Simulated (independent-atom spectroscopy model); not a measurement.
# LaMgAu: X-ray optical constants

Material: LaMgAu, density 8.015 g/cm³ (from a cell in the Crystallography Open Database). With n = 1 − δ + iβ, δ and β are computed by summing Henke factors over the formula unit; they are rough near edges. The attenuation length counts photoabsorption alone, and no critical angle is given where β exceeds 0.3 δ.

| hν (eV) | δ | β | attenuation length (μm) | critical angle (°) |
| --- | --- | --- | --- | --- |
| 91.84 | 2.714e-02 | 2.317e-02 | 0.0464 | – |
| 524.9 | 2.253e-03 | 1.347e-03 | 0.140 | – |
| 673 | 1.495e-03 | 7.891e-04 | 0.186 | – |
| 1253.6 | 5.948e-04 | 2.728e-04 | 0.289 | – |
| 1500 | 4.552e-04 | 1.764e-04 | 0.373 | – |
| 2984.3 | 1.300e-04 | 4.255e-05 | 0.777 | – |
| 6930.3 | 2.709e-05 | 4.311e-06 | 3.30 | 0.422 |
| 22162.9 | 2.763e-06 | 1.463e-07 | 30.4 | 0.135 |
| 25500 | 2.086e-06 | 8.717e-08 | 44.4 | 0.117 |

The total electron density is 1.98 per Å³.
